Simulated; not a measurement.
## InSe at a changed volume — electric field gradients

The cell is a structure deposited in the COD, relaxed with PBE at fixed cell and then changed (volume scaled by 1.02, ions relaxed).

Space group P6_3/mmc (No. 194); a = 4.0768, c = 17.0421 Å, γ = 120.00°.

| site | Wyckoff | site symmetry | x | y | z |
| --- | --- | --- | --- | --- | --- |
| In | 4f | 3m. | 0.3333 | 0.6667 | 0.1676 |
| Se | 4f | 3m. | 0.3333 | 0.6667 | 0.5933 |

One atom of each set is listed.

The numbers come from a DFT calculation (PBE, plane waves and PAW, scalar-relativistic, 420 eV cutoff, Γ-centred 13×13×3 k-points, Fermi–Dirac smearing 0.05 eV).

C_Q = eQV_zz/h, which is 24.18 MHz for Q = 1 b and V_zz = 10²¹ V/m²; η = (V_xx − V_yy)/V_zz. ν_Q = 3|C_Q|/[2I(2I − 1)].

¹¹³In: I = 9/2, Q = 761.0 mb. Quadrupole moments are those of Pyykkö's year-2017 table.

```json
{"site": "In", "atoms": "4", "first shell": "3 Se at 2.67 Å; also 1 In at 2.81 Å", "C_Q (MHz)": "-195", "η": "0.00", "ν_Q (MHz)": "8.14"}
```

An axis of threefold or higher order runs through In, so V_zz lies along it and η is zero.

Se has no stable isotope with a ground-state quadrupole moment in the table, so these sites are left out.

Without spin–orbit coupling (the program notes it for In) the gradients can shift by some per cent, and by up to a factor of two, as the program warns. With a gap of 0.3 eV under a smearing of 0.05 eV the band edges are partly filled, so small gradients can hang on the smearing and the k-mesh.

The relaxation (3 steps) took 67 s of wall time (67 s of CPU time) and 0.95 GiB at its peak, on 1 thread of Intel Xeon 6975P-C (Granite Rapids) (x86_64; 16 cores open to the job, memory cap 3.0 GiB, no GPU), a shared host with a load of 0.6 a core.
